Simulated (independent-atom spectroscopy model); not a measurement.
Simulated characterisation of HoSi₂Ir₂

Density 12.68 g/cm³ (from a cell in the Crystallography Open Database); formula mass 606 g/mol; mass fractions Ho 27.2 %, Si 9.3 %, Ir 63.5 %.

**X-ray fluorescence.** Calculated with the Sherman equation for a thick sample under monochromatic light: primary fluorescence only, ideal detector. Only a fixed set of main lines is modelled (Kα, Kβ; from Sc Lℓ, Lη, Lα, Lβ1-4,6,15, Lγ1-3; from Gd Mα and Mβ, which are rough), and Siegbahn partners within 80 eV are merged at their weighted mean. Lines under 1 keV or 0.3 % are left out.

Conditions: 17.479 keV photons, incidence 90°, take-off 30° from the surface.

| energy (keV) | assignment | relative intensity | depth (μm) |
| --- | --- | --- | --- |
| 1.979 | Ir Mα1,2 | 1.7 | 0.20 |
| 2.052 | Ir Mβ | 0.71 | 0.20 |
| 5.943 | Ho Lℓ | 0.43 | 1.0 |
| 6.716 | Ho Lα1,2 | 13.1 | 1.3 |
| 7.471 | Ho Lβ4 | 2.0 | 1.7 |
| 7.526 | Ho Lβ1 | 10.4 | 1.7 |
| 7.653 | Ho Lβ3 | 2.9 | 1.8 |
| 7.910 | Ho Lβ2,15 | 3.1 | 1.9 |
| 8.041 | Ir Lℓ | 5.3 | 1.9 |
| 8.757 | Ho Lγ1 | 2.0 | 1.8 |
| 9.072 | Ho Lγ2,3 | 1.2 | 1.7 |
| 9.167 | Ir Lα1,2 | 100.0 | 1.8 |
| 9.650 | Ir Lη | 1.6 | 1.9 |
| 10.510 | Ir Lβ4 | 9.2 | 2.2 |
| 10.525 | Ir Lβ6 | 1.5 | 2.2 |
| 10.708 | Ir Lβ1 | 74.7 | 2.3 |
| 10.868 | Ir Lβ3 | 11.7 | 2.4 |
| 10.919 | Ir Lβ2,15 | 24.3 | 2.4 |
| 12.513 | Ir Lγ1 | 13.3 | 2.1 |
| 12.841 | Ir Lγ2 | 1.9 | 1.9 |
| 12.924 | Ir Lγ3 | 2.5 | 1.9 |

The depth is the 1/e sampling depth of each line in this geometry.

**Photoelectron survey.** Peak areas are calculated for a homogeneous solid (computed cross sections, dipole angular factors, TPP-2M paths, tabulated binding energies of the elements, no chemical shifts). The TPP-2M gap parameter is set to 0, which shortens the paths if the solid is an insulator. At this photon energy non-dipole terms are ignored and TPP-2M is extrapolated. Listed are full shells bound by more than 14 eV, with kinetic energy above 150 eV and area above 1 % of the strongest (a doublet is listed only if both partners pass the cuts on binding and kinetic energy, and then whole if its stronger partner passes 1 %); Auger lines and the 2s levels of N, O and F are left out, and shallow levels are bands in real solids.

Conditions: photon energy 5414.7 eV, 60° between source and analyser.

| binding energy (eV) | assignment | relative intensity |
| --- | --- | --- |
| 24.1 | Ho 5p3/2 | 1.2 |
| 30.8 | Ho 5p1/2 | 0.68 |
| 48.0 | Ir 5p3/2 | 4.8 |
| 60.8 | Ir 4f7/2 | 3.8 |
| 63.0 | Ir 5p1/2 | 2.7 |
| 63.8 | Ir 4f5/2 | 3.1 |
| 95.2 | Ir 5s | 2.6 |
| 149.7 | Si 2s | 2.0 |
| 160.0 | Ho 4d | 10.4 |
| 296.3 | Ir 4d5/2 | 25.1 |
| 308.2 | Ho 4p3/2 | 8.9 |
| 311.9 | Ir 4d3/2 | 18.7 |
| 343.5 | Ho 4p1/2 | 4.9 |
| 432.4 | Ho 4s | 4.4 |
| 495.8 | Ir 4p3/2 | 27.4 |
| 577.8 | Ir 4p1/2 | 14.5 |
| 691.1 | Ir 4s | 11.8 |
| 1351.0 | Ho 3d5/2 | 27.7 |
| 1392.0 | Ho 3d3/2 | 20.2 |
| 1741.0 | Ho 3p3/2 | 31.3 |
| 1839.0 | Si 1s | 24.1 |
| 1923.0 | Ho 3p1/2 | 16.2 |
| 2040.0 | Ir 3d5/2 | 100.0 |
| 2116.0 | Ir 3d3/2 | 72.7 |
| 2128.0 | Ho 3s | 12.2 |
| 2551.0 | Ir 3p3/2 | 75.5 |
| 2909.0 | Ir 3p1/2 | 34.2 |
| 3174.0 | Ir 3s | 22.4 |

**Electron-excited X-ray lines.** Line intensities are computed for a thin foil, without absorption or detector efficiency. Only a fixed set of main lines is modelled (Kα, Kβ; from Sc Lℓ, Lη, Lα, Lβ1-4,6,15, Lγ1-3; from Gd Mα and Mβ, which are rough), and Siegbahn partners within 80 eV are merged at their weighted mean. Lines under 0.5 % are left out.

Conditions: 200 keV beam, spectrum up to 20 keV.

Peaks as energy (keV) (assignment, relative intensity): 1.348 (Ho Mα1,2, 34.3), 1.388 (Ho Mβ, 12.2), 1.740 (Si Kα1,2, 53.7), 1.836 (Si Kβ1,3, 1.5), 1.979 (Ir Mα1,2, 100.0), 2.052 (Ir Mβ, 38.7), 5.943 (Ho Lℓ, 1.3), 6.716 (Ho Lα1,2, 30.1), 7.471 (Ho Lβ4, 2.5), 7.526 (Ho Lβ1, 13.3), 7.653 (Ho Lβ3, 3.5), 7.910 (Ho Lβ2,15, 5.1), 8.041 (Ir Lℓ, 3.0), 8.757 (Ho Lγ1, 2.3), 9.072 (Ho Lγ2,3, 1.5), 9.167 (Ir Lα1,2, 62.7), 9.650 (Ir Lη, 0.63), 10.510 (Ir Lβ4, 4.0), 10.525 (Ir Lβ6, 0.74), 10.708 (Ir Lβ1, 23.5), 10.868 (Ir Lβ3, 4.8), 10.919 (Ir Lβ2,15, 11.4), 12.513 (Ir Lγ1, 4.5), 12.841 (Ir Lγ2, 1.0), 12.924 (Ir Lγ3, 1.3).
